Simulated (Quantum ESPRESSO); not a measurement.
Field gradients of PbF$_{2}$ from PBE PAW (JTH datasets; density from pw.x of a modified build of Quantum ESPRESSO, gradients reconstructed from it by a script), 22.5 Ha, k-mesh 4×5×5 through Γ:

```
PbF2
1.0
    6.02406     0.00000     0.00000
    0.00000     3.00205     3.01128
    0.00000    -3.00205     3.01128
Pb F
2 4
Direct
  0.50000   0.97748   0.97748
  0.00000   0.47748   0.47748
  0.76477   0.97361   0.45867
  0.23523   0.45867   0.97361
  0.73523   0.47361   0.95867
  0.26477   0.95867   0.47361
```
Geometry: a computed entry of the Materials Project; it was not checked against measured cells. It is PbF2 in Aea2; whether this form has been observed was not checked. Stability against distortions was not tested.

Vzz is the sum of three terms, each taken along its main axis: the smooth valence density, the ions (nucleus and frozen core) with the augmentation charges of all other spheres, and the all-electron minus smooth density in the atom's own sphere. The split hangs on the datasets.  Cores are frozen. Against all-electron runs on small test molecules, this scheme's |Vzz| missed by −6 to +4 % (−29 % in KF) on F. Pb had no test against all-electron runs. Spin–orbit coupling is left out, a limit on Pb.

```tsv
site	smooth valence density	ions and other spheres	own sphere	Vzz (a.u.)
Pb (atoms 1, 2)	0.008	-0.007	[?]	[?]
F (atoms 3, 4, 5, 6)	0.009	-0.028	[?]	[?]
```

Problem. Complete the blanks.

Solution. 
- Pb (atoms 1, 2), own sphere: 0.182
- Pb (atoms 1, 2), Vzz (a.u.): 0.183
- F (atoms 3, 4, 5, 6), own sphere: -0.084
- F (atoms 3, 4, 5, 6), Vzz (a.u.): -0.103
